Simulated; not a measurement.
Si₃N₄ in space group P6_3/m (No. 176; Si on 6h, N on 2d, N on 6h) under volume change, the unnamed program at the PBE level (PAW), shape and atoms relaxed at each volume.

| V (Å³/atom) | E − E(relaxed) (meV/atom) | P (GPa) | gap on the k-mesh (eV) |
|---|---|---|---|
| 9.673 | 72.9 | 26.31 | 4.57 |
| 9.992 | (withheld) | (withheld) | (withheld) |
| 10.311 | (withheld) | (withheld) | (withheld) |
| 10.630 | 0.0 | 0.00 | 4.28 |
| 10.949 | 6.7 | -6.53 | 4.17 |
| 11.268 | 25.4 | -12.17 | 4.02 |
| 11.587 | 54.6 | -17.03 | 3.71 |

Problem. Complete the blanks.

Solution. 
- 9.992, E − E(relaxed) (meV/atom): 30.8
- 9.992, P (GPa): 16.26
- 9.992, gap on the k-mesh (eV): 4.48
- 10.311, E − E(relaxed) (meV/atom): 7.3
- 10.311, P (GPa): 7.54
- 10.311, gap on the k-mesh (eV): 4.38

Problem. What does a third-order Birch–Murnaghan fit give for V₀, B₀ and B′?

Solution. V₀ = 10.63 Å³/atom, B₀ = 233 GPa, B′ = 3.8.

The cell was relaxed with PBE under the symmetry of its start.

Potentials: the earlier of the program's two PAW sets.
